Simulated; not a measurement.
Li2PdO2, vacancy hop by nudged elastic band

The command:

```bash
dft run input.yaml --threads 4 --pin off --max-ram 8192MiB --backend cpu --events-out ev --progress --plain --runs-dir out
```

The input file (plane waves):

```yaml
crystal:
  lattice:
    - [0.0, 6.02853, -3.2e-07]
    - [7.578724, 0.0, 0.0]
    - [1.894681, 1.50713225, -4.73872808]
  atoms:
    - { symbol: Pd, position: [-0.00021356, -0.00124523, -0.00330164] }
    - { symbol: Li, position: [0.13951458, 0.13172163, 0.47408357] }
    - { symbol: Li, position: [0.36471902, 0.36718971, 0.5315028] }
    - { symbol: O, position: [0.17878605, 0.42915754, 0.28747864] }
    - { symbol: Pd, position: [0.00053962, 0.49996508, -0.00246569] }
    - { symbol: Li, position: [0.13499286, 0.63553715, 0.46567689] }
    - { symbol: Li, position: [0.36223612, 0.8660934, 0.54040793] }
    - { symbol: O, position: [0.32657288, 0.57247881, 0.70878536] }
    - { symbol: O, position: [0.173739, 0.92496909, 0.28493348] }
    - { symbol: Pd, position: [0.50211652, -0.00316358, 0.00435746] }
    - { symbol: Li, position: [0.63640276, 0.13422961, 0.47202861] }
    - { symbol: Li, position: [0.86449256, 0.36317623, 0.54271098] }
    - { symbol: O, position: [0.82101844, 0.07136175, 0.71208549] }
    - { symbol: O, position: [0.68071257, 0.42639051, 0.29398293] }
    - { symbol: Pd, position: [0.49380105, 0.4985217, 0.00894128] }
    - { symbol: Li, position: [0.63819605, 0.63271103, 0.47103412] }
    - { symbol: Li, position: [0.86680747, 0.8654932, 0.53636345] }
    - { symbol: O, position: [0.81906585, 0.57107641, 0.70747111] }
    - { symbol: O, position: [0.68181313, 0.92608519, 0.28431109] }
kpoints:
  mp_grid: { grid: [3, 2, 3] }
magnetization:
  spin_polarized: false
scf:
  occupations: { method: cold, width: 0.15 }
hamiltonian:
  pseudopotentials: { kind: paw }
  xc: pbe
basis:
  ecutwfc: 420
neb:
  images: 3
  relax_end_points: true
  climbing: true
  f_tol: 0.05
  max_iterations: 40
  order_check: false
  final_atoms:
    - { symbol: Pd, position: [-0.00021356, -0.00124523, -0.00330164] }
    - { symbol: Li, position: [0.13951458, 0.13172163, 0.47408357] }
    - { symbol: Li, position: [0.36471902, 0.36718971, 0.5315028] }
    - { symbol: O, position: [0.17878605, 0.42915754, 0.28747864] }
    - { symbol: Pd, position: [0.00053962, 0.49996508, -0.00246569] }
    - { symbol: Li, position: [0.13499286, 0.63553715, 0.46567689] }
    - { symbol: Li, position: [0.36223612, 0.8660934, 0.54040793] }
    - { symbol: O, position: [0.32657288, 0.57247881, 0.70878536] }
    - { symbol: O, position: [0.32446584, 1.07581488, -0.29578559] }
    - { symbol: Pd, position: [0.50211652, -0.00316358, 0.00435746] }
    - { symbol: Li, position: [0.63640276, 0.13422961, 0.47202861] }
    - { symbol: Li, position: [0.86449256, 0.36317623, 0.54271098] }
    - { symbol: O, position: [0.82101844, 0.07136175, 0.71208549] }
    - { symbol: O, position: [0.68071257, 0.42639051, 0.29398293] }
    - { symbol: Pd, position: [0.49380105, 0.4985217, 0.00894128] }
    - { symbol: Li, position: [0.63819605, 0.63271103, 0.47103412] }
    - { symbol: Li, position: [0.86680747, 0.8654932, 0.53636345] }
    - { symbol: O, position: [0.81906585, 0.57107641, 0.70747111] }
    - { symbol: O, position: [0.68181313, 0.92608519, 0.28431109] }
```

Origin of the cell: a database entry, scaled a little.

The cell is 2×2×1 cells of Li2PdO2 with one O taken out; atom 9 (O) hops into the empty site, 2.75 Å away before the end points are relaxed. All atoms were shaken by about 0.02 Å first.

Output (shortened):

```
Warning: neb: disabling space-group detection — the band's intermediate images generally break the endpoint symmetry, so no spatial operation reduces the k-mesh or symmetrises the density, ex […]
Pseudopotentials: kind: paw
Pseudopotential: Pd, paw, valence charge 18, recommended cutoff 420 eV (normal), Pd.paw
Pseudopotential: Li, paw, valence charge 3, recommended cutoff 420 eV (normal), Li.paw
Pseudopotential: O, paw, valence charge 6, recommended cutoff 420 eV (normal), O.paw
Functional definition: PBE
  exchange = pbe_x(kappa = kappa, mu = beta*pi^2/3)
  correlation = pbe_c(beta = beta)
parallel-image band execution: 3 concurrent image workers
NEB image 0
Crystal: 19 atoms, lattice volume = 216.506 Å³
Basis set: ecut = 420 eV, 4245 PW (Γ), exchange–correlation on 90×108×72 points (8 copies of the dense FFT grid, shifted against one another)
[… 9 lines left out …]
Initial density: superposition of atomic densities (neutral atoms: chi_scale 0, normalization atom), corrected by the library's trained network
Functional: x = pbe(κ = 0.804, μ = 0.219515), c = pbe(β = 0.066725)
SCF iter   1: F=—  HF=-33505.880424 eV  Δρ=8.20e-3  dr2=8.52e-2  defer=34
SCF iter   2: F=—  HF=-33505.868653 eV  S|Δr|=   3.84e-7  Δρ=4.13e-3  dr2=1.56e-2  defer=36
SCF iter   3: F=—  HF=-33505.866560 eV  S|Δr|=   1.14e-7  Δρ=1.92e-3  dr2=4.86e-3  defer=36
[… 4 lines left out …]
SCF iter   8: F=—  HF=-33505.866034 eV  S|Δr|=   1.48e-8  Δρ=3.33e-5  dr2=2.32e-6  defer=36
SCF iter   9: F=—  HF=-33505.866034 eV  S|Δr|=  6.31e-10  Δρ=7.91e-6  dr2=1.24e-7  defer=36
SCF iter  10: F=-33505.866034 eV  HF=-33505.866034 eV  S|Δr|=   1.05e-9  Δρ=4.13e-6  dr2=3.96e-8
NEB iter   1: max|band force component| = 3.559e1 eV/Å  barrier→ = 15.2872 eV  barrier← = 15.2872 eV  Δτ_max = 0.2000 Å  (64 SCF iters)
NEB iter   2: max|band force component| = 1.088e1 eV/Å  barrier→ = 6.2610 eV  barrier← = 6.2609 eV  Δτ_max = 0.1409 Å  (40 SCF iters)
NEB iter   3: max|band force component| = 4.883e0 eV/Å  barrier→ = 4.5039 eV  barrier← = 4.5039 eV  Δτ_max = 0.1126 Å  (39 SCF iters)
NEB iter   4: max|band force component| = 2.156e0 eV/Å  barrier→ = 3.7038 eV  barrier← = 3.7037 eV  Δτ_max = 0.1912 Å  (39 SCF iters)
NEB iter   5: max|band force component| = 1.853e0 eV/Å  barrier→ = 3.0974 eV  barrier← = 3.0974 eV  Δτ_max = 0.1942 Å  (42 SCF iters)
NEB iter   6: max|band force component| = 2.271e0 eV/Å  barrier→ = 2.8673 eV  barrier← = 2.8673 eV  Δτ_max = 0.0999 Å  (52 SCF iters)
NEB iter   7: max|band force component| = 1.240e0 eV/Å  barrier→ = 2.7147 eV  barrier← = 2.7147 eV  Δτ_max = 0.1006 Å  (63 SCF iters)
NEB iter   8: max|band force component| = 4.508e-1 eV/Å  barrier→ = 2.6229 eV  barrier← = 2.6229 eV  CI = image 2  Δτ_max = 0.0495 Å  (57 SCF iters)
NEB iter   9: max|band force component| = 1.363e-1 eV/Å  barrier→ = 2.5990 eV  barrier← = 2.5990 eV  CI = image 2  Δτ_max = 0.0429 Å  (34 SCF iters)
NEB iter  10: max|band force component| = 1.046e-1 eV/Å  barrier→ = 2.5919 eV  barrier← = 2.5919 eV  CI = image 2  Δτ_max = 0.0410 Å  (32 SCF iters)
[… 10 lines left out …]
NEB iter  21: max|band force component| = 3.239e-1 eV/Å  barrier→ = 2.4673 eV  barrier← = 2.4673 eV  CI = image 2  Δτ_max = 0.0552 Å  (50 SCF iters)
NEB iter  22: max|band force component| = 3.628e-1 eV/Å  barrier→ = 2.4398 eV  barrier← = 2.4397 eV  CI = image 2  Δτ_max = 0.0548 Å  (51 SCF iters)
NEB iter  23: max|band force component| = 3.945e-1 eV/Å  barrier→ = 2.4070 eV  barrier← = 2.4070 eV  CI = image 2  Δτ_max = 0.1088 Å  (52 SCF iters)
NEB iter  24: max|band force component| = 4.355e-1 eV/Å  barrier→ = 2.3238 eV  barrier← = 2.3238 eV  CI = image 2  Δτ_max = 0.1945 Å  (58 SCF iters)
NEB iter  25: max|band force component| = 3.231e-1 eV/Å  barrier→ = 2.1958 eV  barrier← = 2.1958 eV  CI = image 2  Δτ_max = 0.0836 Å  (49 SCF iters)
NEB iter  26: max|band force component| = 3.432e-1 eV/Å  barrier→ = 2.1467 eV  barrier← = 2.1467 eV  CI = image 2  Δτ_max = 0.0429 Å  (41 SCF iters)
NEB iter  27: max|band force component| = 1.981e-1 eV/Å  barrier→ = 2.1513 eV  barrier← = 2.1513 eV  CI = image 2  Δτ_max = 0.0426 Å  (44 SCF iters)
NEB iter  28: max|band force component| = 1.799e-1 eV/Å  barrier→ = 2.1431 eV  barrier← = 2.1431 eV  CI = image 2  Δτ_max = 0.0214 Å  (40 SCF iters)
NEB iter  29: max|band force component| = 7.409e-2 eV/Å  barrier→ = 2.1391 eV  barrier← = 2.1391 eV  CI = image 2  Δτ_max = 0.0411 Å  (39 SCF iters)
NEB iter  30: max|band force component| = 4.996e-2 eV/Å  barrier→ = 2.1360 eV  barrier← = 2.1360 eV  CI = image 2  Δτ_max = 0.0000 Å  (39 SCF iters)
--- NEB band (5 images, 30 band iterations, 1429 SCF iterations, 174 more in tests of the images' electronic states and relaxations of end points) ---
  forward barrier  = 2.136033 eV
  backward barrier = 2.136010 eV
  lagrangian_above_aufbau_ev (what the smearing adds, to first order; not taken off the barriers): saddle image +0.008568 eV, end points +0.000000 and +0.000000 eV
  climbing image's point = of an order that was not read
  energies are F+E_penalty+E_count in eV, relative to image 0
  image     s (Å)  Δ vs image 0  max|band force component| (eV/Å)
      0    0.0000      0.000000                                 —
      1    1.3014      0.952925                          2.447e-2
  *   2    2.6028      2.136033                          3.440e-2
      3    4.0899      1.007992                          4.996e-2
      4    5.5769      0.000023                                 —
```

The converged band:

```json
{"image": "0", "path over all atoms (Å)": "0.00", "ΔF (eV)": "0.000", "O x": "7.58", "y": "1.53", "z (Å)": "-1.38"}
{"image": "1", "path over all atoms (Å)": "1.30", "ΔF (eV)": "0.953", "O x": "7.45", "y": "1.58", "z (Å)": "-0.99"}
{"image": "2", "path over all atoms (Å)": "2.60", "ΔF (eV)": "2.136", "O x": "6.81", "y": "1.39", "z (Å)": "-0.28"}
{"image": "3", "path over all atoms (Å)": "4.09", "ΔF (eV)": "1.008", "O x": "7.58", "y": "1.37", "z (Å)": "0.79"}
{"image": "4", "path over all atoms (Å)": "5.58", "ΔF (eV)": "0.000", "O x": "7.57", "y": "1.49", "z (Å)": "1.36"}
```

Highest image (2), forces in eV/Å:

```xyz
19
Lattice="0.000 6.029 0.000 7.579 0.000 0.000 1.895 1.507 -4.739" Properties=species:S:1:pos:R:3:forces:R:3 pbc="T T T" image=2
Pd    0.093   -0.365    0.147   -0.013   -0.015   -0.023
Li    1.895    1.448   -1.385   -0.005   -0.005    0.006
Li    3.856    2.988   -2.735    0.014    0.005    0.008
O     3.801    1.594   -1.335   -0.013   -0.018   -0.022
Pd    3.771    0.020    0.023   -0.007    0.008    0.003
Li    5.701    1.511   -1.795   -0.001   -0.016    0.009
Li    7.618    3.127   -3.456   -0.013   -0.009    0.018
O     5.647    2.996   -3.319   -0.017    0.005   -0.017
O     6.805    1.393   -0.280    0.029   -0.018   -0.012
Pd    0.072    3.180   -0.338    0.016    0.039    0.014
Li    1.952    4.799   -1.686    0.002    0.007    0.002
Li    3.780    6.100   -2.773   -0.002    0.007   -0.004
O     1.866    6.308   -2.798    0.022    0.017    0.014
O     3.853    4.515   -1.391   -0.016    0.003   -0.010
Pd    3.769    3.061    0.060   -0.014   -0.007    0.017
Li    5.807    4.502   -1.927   -0.002    0.000   -0.007
Li    7.664    5.827   -3.079   -0.009    0.004    0.006
O     5.709    6.100   -3.274   -0.008   -0.003   -0.014
O     7.773    4.306   -1.973    0.037   -0.003    0.011
```

Barrier of this path: 2.14 eV forwards, 2.14 eV backwards, after 30 band iterations.

Caveats: the k mesh is coarse if the cell is a metal; the program can leave such a cell on a higher state; a small cell with a neutral vacancy and no spin, whose shape can make like sites unlike; the cell is held at a rescaled volume, and strain moves barriers; the hop was drawn among near neighbours and need not be the easiest path; few images and a loose tolerance, and neither the top nor the ends were tested for their order.

The run took 5.5 min on 4 threads of AMD EPYC 9R45 96-Core Processor (Zen 5) (shared host), peak memory 1.4 GiB, from the program's own first density.
